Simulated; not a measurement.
Cd2TeS in space group P3m1 (No. 156; Cd on 1c, Cd on 1a, Te on 1a, S on 1c) at seven volumes, plane-wave PAW r²SCAN, shape and atoms relaxed at each. One row is withheld.

```csv
V (Å³/atom),P (GPa),gap on the k-mesh (eV)
27.388,5.52,0.54
28.291,3.37,0.53
29.193,?,?
30.096,0.00,0.48
30.999,-1.31,0.46
31.902,-2.42,0.43
32.805,-3.36,0.40
```

Fit the shown pressures and predict the withheld one.

P = (3/2)B₀(x^(7/2) − x^(5/2))[1 + (3/4)(B′ − 4)(x − 1)] with x = (V₀/V)^(2/3). Least squares on the six rows gives V₀ = 30.097 Å³/atom, B₀ = 47.3 GPa, B′ = 4.50. At V = 29.193, x = 1.0205 and P = 1.55 GPa. The run itself gave 1.55 GPa.

Do the same for the gap.

A parabola in y = ln(V/V₀) gives E_g = 0.48 + (-0.8)y + (-2)y² eV, coefficients rounded; at y = -0.0305 the unrounded fit gives 0.51 eV. The run gave 0.51 eV.

The first step of the workflow began from a Materials Project structure, measured or hypothetical; the Crystallography Open Database copy checked does not list it. Its standing as an ambient phase is unchecked. The cell was relaxed with r²SCAN under the symmetry of its start; of distortions, only those at the zone centre were tested. Spin–orbit coupling is left out wherever it is not named.

Potentials: the later of the program's two PAW sets.
